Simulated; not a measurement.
Crystals of one structure type (zinc blende) and one family of elements, relaxed and computed with PBEsol in a plane-wave PAW code; HSE06 gaps on those cells.

```json
[
 {"crystal": "GaAs", "gap (eV)": "0.42", "HSE06 gap (eV)": "1.40"},
 {"crystal": "InP", "gap (eV)": "0.57", "HSE06 gap (eV)": "1.45"},
 {"crystal": "BAs", "gap (eV)": "1.08", "HSE06 gap (eV)": "1.82"},
 {"crystal": "AlAs", "gap (eV)": "1.34", "HSE06 gap (eV)": "?"},
 {"crystal": "AlP", "gap (eV)": "1.45", "HSE06 gap (eV)": "2.28"},
 {"crystal": "AlN", "gap (eV)": "3.19", "HSE06 gap (eV)": "4.55"},
 {"crystal": "BN", "gap (eV)": "4.30", "HSE06 gap (eV)": "5.80"}
]
```

Problem. Fit a straight line to E_g(HSE06) against E_g and predict the withheld value.

Solution. Least squares on the 6 shown rows: E_g(HSE06) = 1.177 × E_g + (0.724), with a scatter of 0.13. For AlAs this gives 2.30. The run itself gave 2.09, below the line by more than the scatter. That doesn't single AlAs out: the fitted GaAs, BAs and AlP also lie further from the line than the scatter. AlAs, AlP and BAs, with indirect gaps, fall below the line, while GaAs and InP, with direct gaps, lie above it. The kind of gap doesn't settle the side, though: AlN and BN, also indirect in this structure, lie slightly above the line.

All cells were relaxed under the symmetry of their starts (and spin orders); stability against distortions was not tested throughout. Scalar-relativistic: spin–orbit coupling is off unless named, which matters more the heavier the elements.

Potentials: the later of the program's two PAW sets.
